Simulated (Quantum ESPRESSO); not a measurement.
K2LiAlH6 (changed cell): field gradients at the nuclei

```xyz
10
Lattice="0.0000 3.8609 3.9192 3.8609 0.0000 3.9192 3.8609 3.8609 0.0000" Properties=species:S:1:pos:R:3 pbc="T T T"
K      5.7914     5.7914     5.8787
K      1.9305     1.9305     1.9596
Li     3.8609     3.8609     3.9192
Al     0.0000     0.0000     0.0000
H      1.7816     3.8609     3.9192
H      5.9403     3.8609     3.9192
H      3.8609     1.7816     3.9192
H      3.8609     5.9403     3.9192
H      3.8609     3.8609     1.7851
H      3.8609     3.8609     6.0532
```
The cell was made here from a computed Materials Project entry: strained by +1 % along the cube axis and by -0.5 % across it, atoms relaxed (PBE without dispersion, pw.x of a modified build of Quantum ESPRESSO, symmetry kept). The parent is K2LiAlH6 in Fm-3m; whether this form has been observed was not checked. Stability against distortions was not tested.

Computed: field gradients by the PAW reconstruction of the field gradient on a scalar-relativistic PBE ground state (Quantum ESPRESSO, JTH datasets), 30 Ha, k-mesh 5×5×5 through Γ.

| site | site symmetry | Vzz (a.u.) | η_Q | ∣C_Q∣ (MHz) |
|---|---|---|---|---|
| K (atoms 1, 2) | -4m2 | under 0.02 | – | under 0.27 (³⁹K) |
| Li (atom 3) | 4/mmm | under 0.02 | – | under 0.19 (⁷Li) |
| Al (atom 4) | 4/mmm | under 0.02 | – | under 0.69 (²⁷Al) |
| H1 (atoms 5, 6, 7, 8) | m2m | 0.059 | 0.01 | 0.040 (²H) |
| H2 (atoms 9, 10) | 4mm | 0.056 | 0.00 | 0.038 (²H) |

Quadrupole moments taken as inputs (sizes, barn, from the tables of PySCF and pymatgen): ³⁹K 0.0585, ⁷Li 0.0401, ²⁷Al 0.1466, ²H 0.00286.

Convention: |Vzz| is the largest principal value, η_Q = (Vxx − Vyy)/Vzz, |C_Q| = |eQVzz/h|. Cores are frozen. Against all-electron runs on small test molecules, this scheme's |Vzz| missed by −3 to +1 % on H. Static lattice: thermal averaging is not included.
